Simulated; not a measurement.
# SiC in Pnma

Space group Pnma (No. 62); a = 5.8141 Å, b = 3.1252 Å, c = 5.1890 Å, α = 90.00°, β = 90.00°, γ = 90.00°

| atom | site | symmetry | x | y | z |
|---|---|---|---|---|---|
| Si | 4c | .m. | 0.1594 | 0.2500 | 0.4041 |
| C | 4c | .m. | 0.3246 | 0.2500 | 0.1039 |

**Question.** What layers does a cut along (001) meet, and what is the surface unit cell?

**Answer.** Surface mesh 3.125 Å × 5.814 Å, angle 90.0°, area 18.17 Å². The stacking repeats (up to a lateral shift) every 5.189 Å. Layers (atoms within 0.1 Å grouped), per mesh:

| layer | height (Å) | atoms | gap to next (Å) |
|---|---|---|---|
| 1 | 0.02 | C Si | 1.04 |
| 2 | 1.06 | Si C | 1.56 |
| 3 | 2.62 | C Si | 1.04 |
| 4 | 3.65 | Si C | 1.56 |

The structure was relaxed: PBEsol, not spin-polarised, no dispersion term. The cell is a decorated prototype, which may or may not be a known phase. Analysis: spglib and pymatgen, 0.01 Å.
